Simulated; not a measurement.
The relaxed structure here is a generated cell of NbAs: the first start was made by placing the elements on the sites of a structure type, and the end was not matched to a known phase here, so it may be hypothetical.

The end point of a relaxation of NbAs. The numbers are results of PBEsol (plane waves to 420 eV, PAW, scalar-relativistic), not measurements.

```
CELL_PARAMETERS angstrom
      5.59291     0.00000     0.00000
     -2.79646     4.84361     0.00000
      0.00000     0.00000     4.21685
ATOMIC_POSITIONS crystal
  Nb 0.50000 0.00000 0.00000
  Nb 0.50000 0.50000 0.00000
  Nb 0.00000 0.50000 0.00000
  As 0.00000 0.00000 0.00000
  As 0.33333 0.66667 0.50000
  As 0.66667 0.33333 0.50000
```

Task: Find the space group and the Wyckoff positions (tolerance 0.01 Å).

Result: Space group P6/mmm (No. 191); a = b = 5.593 Å, c = 4.217 Å, α = β = 90.00°, γ = 120.00°

| atom | site | symmetry | x | y | z |
|---|---|---|---|---|---|
| Nb | 3f | mmm | 0.0000 | 0.5000 | 0.0000 |
| As | 1a | 6/mmm | 0.0000 | 0.0000 | 0.0000 |
| As | 2d | -6m2 | 0.3333 | 0.6667 | 0.5000 |

This is the AFLOW prototype AB_hP6_191_f_ad (B35, as in CoSn).

Task: Give the shortest distances between elements (the closest pairs, up to four, under 3.6 Å).

Result: As–Nb 2.66 Å; Nb–Nb 2.80 Å; As–As 3.23 Å.

The volume per atom is 19.04 Å³. The band gap is zero (metallic). The density of states at the Fermi level is about 0.50 states/eV/atom (0.05 eV Fermi–Dirac broadening, 10×10×11 k-mesh).

No spin polarisation in the result.

The run could not lose the symmetry of its start: the end is stationary, and may be a saddle point rather than a minimum.

All atoms sit on sites fixed by symmetry, so only the cell could relax.
